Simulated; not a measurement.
YTiGe, first-principles data

YTiGe:
```
CELL_PARAMETERS angstrom
      4.06154     0.00000     0.00000
      0.00000     4.06154     0.00000
      0.00000     0.00000     7.68754
ATOMIC_POSITIONS crystal
  Y  0.00000 0.50000 0.34361
  Y  0.50000 0.00000 0.65639
  Ti 0.50000 0.50000 0.00000
  Ti 0.00000 0.00000 0.00000
  Ge 0.50000 0.00000 0.24279
  Ge 0.00000 0.50000 0.75721
```
The run is spin-polarised; directions of the spins, atom by atom: 0 0 ↑ ↑ 0 0.

Space group P4/nmm (No. 129); conventional cell a = b = 4.062 Å, c = 7.688 Å, α = β = γ = 90.00°.

Method: the unnamed program at the PBE level (PAW). Structure relaxed to zero pressure with the same functional. Other levels are named where they apply.

**Cell and energy**

```
Item                                                          Result
-----------------------------------------------------  -------------
Volume per atom                                             21.14 Å³
Density                                                   5.48 g/cm³
Formation energy from the elements (no fitted shifts)  -0.72 eV/atom
```

**Electronic structure**

```
Property                                                                    Result
------------------------------------  --------------------------------------------
Electronic character                                             metallic (no gap)
Density of states at the Fermi level  0.71 states/eV per atom (mean over ±0.08 eV)
```

**Magnetism**

```
Property                  Result
--------------  ----------------
Magnetic order     ferrimagnetic
Net moment      0.08 μB per atom
```

The workflow started from a Materials Project entry (that database holds measured and hypothetical structures alike); the Crystallography Open Database files this formula in space group No. 129, but the cells were not matched. Its standing as an ambient phase is unchecked. Symmetry was held in the PBE relaxation, as lowered by the spin order; its stability against distortions is not shown here. Spin order of the final state: ferrimagnetic, the only order run, not a proven ground state. Point labels and valley counts follow the cell and symmetry of the run, lower than the named group. The references are the lowest solids computed at this level, not always the standard phases. Spin–orbit coupling is left out wherever it is not named.

Potentials: the earlier of the program's two PAW sets.
